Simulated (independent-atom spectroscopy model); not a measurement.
# GdAl₈Cr₄: X-ray fluorescence

Material: GdAl₈Cr₄, density 4.774 g/cm³ (from a DFT-relaxed cell). Calculated with the Sherman equation for a thick sample under monochromatic light: primary fluorescence only, ideal detector. Only a fixed set of main lines is modelled (Kα, Kβ; from Sc Lℓ, Lη, Lα, Lβ1-4,6,15, Lγ1-3; from Gd Mα and Mβ, which are rough), and Siegbahn partners within 80 eV are merged at their weighted mean. Lines under 1 keV or 0.3 % are left out.

Input settings:

```yaml
task: "xrf"
elements: ["Gd", "Al", "Cr"]
counts: [1, 8, 4]
density: 4.774   # g/cm^3
photon_energy: 20.216   # keV
incidence_angle: 45   # deg
take_off_angle: 45   # deg
```

Conditions: 20.216 keV photons, incidence 45°, take-off 45° from the surface.

```tsv
energy (keV)	assignment	relative intensity	depth (μm)
5.362	Gd Lℓ	1.5	7.7
5.412	Cr Kα1,2	100.0	7.8
5.947	Cr Kβ1,3	16.1	9.8
6.050	Gd Lη	0.39	4.8
6.054	Gd Lα1,2	23.0	4.8
6.687	Gd Lβ4	4.2	5.7
6.713	Gd Lβ1	17.4	5.8
6.832	Gd Lβ3	6.3	6.0
7.102	Gd Lβ2,15	5.4	6.7
7.790	Gd Lγ1	3.5	6.6
8.098	Gd Lγ2,3	2.8	6.4
```

The depth is the 1/e sampling depth of each line in this geometry.

No peak is listed for Al: its lines are not excited, lie outside the range or fall under the cut.
